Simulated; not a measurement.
Task: MoN (NiAs type, P6_3/mmc) is relaxed with PBEsol (plane waves, PAW). What lattice parameters of the conventional cell result?

Result: a = 2.831 Å, c = 5.636 Å.

Task: Is it a metal or does it have a gap at this level?

Result: No gap at this level.

The workflow started from a Materials Project entry (that database holds measured and hypothetical structures alike); the Crystallography Open Database copy checked does not list it. COD files the formula under space group No. 186. Its standing as an ambient phase is unchecked. The cell was relaxed with PBEsol under the symmetry of its start; its stability against distortions is not shown here. The run is not spin-polarised. Spin–orbit coupling is left out wherever it is not named.

Potentials: the earlier of the program's two PAW sets. The files were generated under PBE; for other functionals the program regenerates the frozen cores, and for LDA and PBEsol the local potential too.
